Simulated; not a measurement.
Monolayer Se (α-tellurene (1T)-type, P-3m1 in the vacuum cell, 3 atoms) under equal strain ε along x and y, atoms relaxed, r²SCAN+D4 (plane waves, PAW). Strained cells keep size and symmetry, so buckling is not allowed; words on stability below refer to the unstrained layer.

```json
[
 {"ε (%)": "-4", "tension xx (N/m)": "?"},
 {"ε (%)": "-2", "tension xx (N/m)": "-1.59"},
 {"ε (%)": "0", "tension xx (N/m)": "0.00"},
 {"ε (%)": "2", "tension xx (N/m)": "1.31"},
 {"ε (%)": "4", "tension xx (N/m)": "2.38"}
]
```

Fit the shown tensions and predict the withheld one.

A parabola gives σ = -0.01 + 72.6ε + (-325)ε² N/m, whose slope estimates C11 + C12. At ε = -0.04 that is -3.43 N/m. The run itself gave -3.54 N/m.

The layer was typed in or built on a layer type; whether it exists free-standing was not checked. The cell was relaxed with r²SCAN+D4 under the symmetry of its start; its stability against distortions is not shown here.

Potentials: the later of the program's two PAW sets.
